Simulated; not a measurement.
La₄MgNiO₈: a ladder of calculations

Cell of run 1: a Materials Project structure (computed, not necessarily an observed phase), taken as it stands.

Space group Cmmm (No. 65); a = 5.5406, b = 12.5311, c = 5.5363 Å.

```csv
site,Wyckoff,site symmetry,x,y,z
La1,4i,m2m,0.5000,0.6367,0.0000
La3,4j,m2m,0.5000,0.8633,0.5000
Mg,2b,mmm,0.5000,0.0000,0.0000
Ni,2d,mmm,0.0000,0.0000,0.5000
O7,4i,m2m,0.5000,0.8213,0.0000
O9,8o,.m.,0.2514,0.0000,0.2490
O11,4j,m2m,0.5000,0.3211,0.5000
```

One atom of each set is listed; the run and its k-mesh use a cell of 14 atoms with edges of 6.85, 6.85, 5.54 Å.

All runs are DFT with the program (plane waves and PAW, scalar-relativistic unless spin–orbit coupling is named, Γ-centred meshes, Fermi–Dirac smearing where given) in this cell. Start moments of run 1 as typed (μB): 2 on each Ni, none on the rest.

Run 1: PBE, with a start moment, atoms as given; 420 eV, 4×4×4 k-points, smearing 0.02 eV.
Run 2: r2SCAN, with a start moment, atoms as given; 500 eV, 4×4×4 k-points, smearing 0.02 eV.
Run 3: PBE+U, with a start moment, atoms as given; 420 eV, 4×4×4 k-points, smearing 0.02 eV (U = 5.0 eV on Ni d).

```csv
run,La3 V_zz (η),Ni V_zz (η),O11 V_zz (η),absolute moment (μB)
1,-15.91 (0.01),9.97 (0.01),-0.13 (0.02),2.1
2,-16.74 (0.00),10.94 (0.00),-0.81 (0.01),2.1
3,?,?,?,?
```

V_zz in 10²¹ V/m²; 3 of the 7 sets of like atoms are followed.

Problem. Estimate the row of run 3.

Solution. La3: -16.62 (0.00); Ni: 10.64 (0.00); O11: -1.15 (0.00); absolute moment (μB): 2.1. It lies nearest to run 2, from whose tensors on these sites it differs by 0.33 at most (largest principal value of the difference, on O11). Taken one at a time, the Hubbard term moves the tensors on these sites by up to 1.02 (largest principal value of the change, on O11), the functional (r2SCAN with its higher cutoff) by 0.97 (Ni).

Without spin–orbit coupling (the program notes it for La) the gradients can shift by some per cent, and by up to a factor of two, as the program warns. With these PAW files V_zz is typically within 2 to 3 % of all-electron values, but misses above 10 % occur on Ni. The magnetic order is the one that the run reached from its start moments, not necessarily the measured one. Without spin–orbit coupling (the program notes it for La) the gradients can shift by some per cent, and by up to a factor of two, as the program warns. For runs 1, 2, 3: All moments are parallel here, as the start or the cell imposes; many such compounds order antiparallel, where fields and spin densities carried over to other atoms largely cancel. In runs 2, 3 the program didn't check the stability of the electronic state in full, so a lower one may lie near. In run 1 the gap is small for the k-mesh or the smearing, and small gradients can still move by 0.1 × 10²¹ V/m² or more.

Run times: 3 timed runs behind this (inputs of 14 atoms) took 5 to 7.1 min of wall time each, on one thread of Arm Neoverse N1. Launch command: `dft run input.yaml --threads 1 --pin off --max-ram 3072MiB --backend cpu --events-out ev --progress --plain --runs-dir out`. The hosts were shared with other jobs. The program was a development build.
